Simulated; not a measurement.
CuW2:
```xyz
3
Lattice="4.4188 0.0000 0.0000 -2.2094 3.8268 0.0000 0.0000 0.0000 26.0000" Properties=species:S:1:pos:R:3 pbc="T T F"
Cu     0.0000     0.0000    13.0000
W      0.0000     2.5512    13.0000
W      2.2094     1.2756    13.0000
```
Free-standing layer in the xy plane with vacuum along z and no interaction between images.

Relaxed with r²SCAN+D4.

**Question.** All from r²SCAN+D4 in a plane-wave PAW code, unless another level is named. Give the electronic character.

**Answer.** metallic.

**Question.** What about the work function?

**Answer.** 5.23 eV.

**Question.** Give the gap with spin–orbit coupling.

**Answer.** none.

Space group P6/mmm. The layer was typed in or built on a layer type; whether it exists free-standing was not checked. It is flat by the symmetry kept. The cell was relaxed with r²SCAN+D4 under the symmetry of its start; its stability against distortions is not shown here. No spin polarisation was allowed. The pairwise dispersion correction was not fitted to metals. Spin–orbit coupling is left out wherever it is not named.

Potentials: the later of the program's two PAW sets.
